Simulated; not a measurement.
A starting guess for Pt:

```xyz
1
Lattice="0.0000 1.9600 1.9600 1.9600 0.0000 1.9600 1.9600 1.9600 0.0000" Properties=species:S:1:pos:R:3 pbc="T T T"
Pt     0.0000     0.0000     0.0000
```

Question: What pressure does r²SCAN in a plane-wave PAW code find here?

Answer: 4.2 GPa.

Question: Cell and atoms are relaxed under the start's symmetry. What changes?

Answer: The volume grows by 1.5 % and the energy changes by -3 meV/atom; space group Fm-3m. Structure at the end of this first relaxation, on a 14×14×14 k-mesh:
```xyz
1
Lattice="0.0000 1.9696 1.9696 1.9696 0.0000 1.9696 1.9696 1.9696 0.0000" Properties=species:S:1:pos:R:3 pbc="T T T"
Pt     0.0000     0.0000     0.0000
```

Symmetry was held in the r²SCAN relaxation. The run is not spin-polarised. Spin–orbit coupling is left out wherever it is not named.

Potentials: the later of the program's two PAW sets.
